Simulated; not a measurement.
Computed scan of one atom of the cell: CdI2 (CdI2 type)

CdI$_{2}$ (CdI2 type)

```xyz
3
Lattice="4.2423 0.0000 0.0000 -2.1211 3.6739 0.0000 0.0000 0.0000 6.8253" Properties=species:S:1:pos:R:3 pbc="T T T"
Cd     0.0000     0.0000     0.0000
I      0.0000     2.4493     1.7302
I      2.1211     1.2246     5.0951
```

In each cell atom 2 (I, nearest neighbour Cd at 2.999 Å; its periodic images, 4.2 Å or more away, move with it) moves by s·(0.577, 0.577, 0.577) (along Cartesian [111]), the rest being held.

Method: PBE-D3(BJ) (plane waves to 420 eV, PAW, scalar-relativistic). k mesh 7×7×4 (Γ-centred), Fermi-Dirac smearing 0.05 eV. Energies are smeared free energies. Stress and pressure are positive under compression. F∥ is the force on the atom along that direction. F⊥ is the part of the force across the line. CdI2 was relaxed with its symmetry unable to fall. Spin-orbit coupling is left out, though I is heavy. The PAW data are the program's earlier set. The zero of ΔE is the undisplaced structure.

```
s (Å)   ΔE (meV/cell)  F∥ (eV/Å)  P (GPa)  |F⊥| (eV/Å)
------  -------------  ---------  -------  -----------
-0.300          123.1      0.919     1.99        0.508
-0.240           75.1      0.686     1.49        0.383
-0.180           40.3      0.480     1.04        0.272
-0.120           17.1      0.298     0.64        0.172
-0.060            4.1      0.139     0.30        0.082
0.000             0.0      0.000     0.00        0.001
0.060             3.7     -0.122    -0.25        0.077
0.120            14.3     -0.227    -0.47        0.147
0.180            30.7     -0.318    -0.65        0.213
0.240            52.2     -0.397    -0.79        0.275
0.300            78.1     -0.465    -0.90        0.335
```

Summary:

```
Item                                                                                                                                                  Result
--------------------------------------------------------  --------------------------------------------------------------------------------------------------
Energy at s = 0.300 Å                                                                                                                          78.1 meV/cell
Force along the line at s = -0.300 Å                                                                                                              0.919 eV/Å
Symmetry of the curve                                                                                    not even: the negative side lies higher at ±0.300 Å
Shape of the curve                                                                            a single well with its minimum at or next to zero displacement
Force constant k = d²E/ds² at s = 0 (finite differences)                                                                                          2.17 eV/Å²
Harmonic estimate at the end of the scan                  ½ks² = 97.4 meV/cell against the computed 78.1 meV/cell, so the well is softer than harmonic there
```

(A displaced cell: forces are minus the slopes of the energy, force constants its curvatures, and phonons follow from these.)
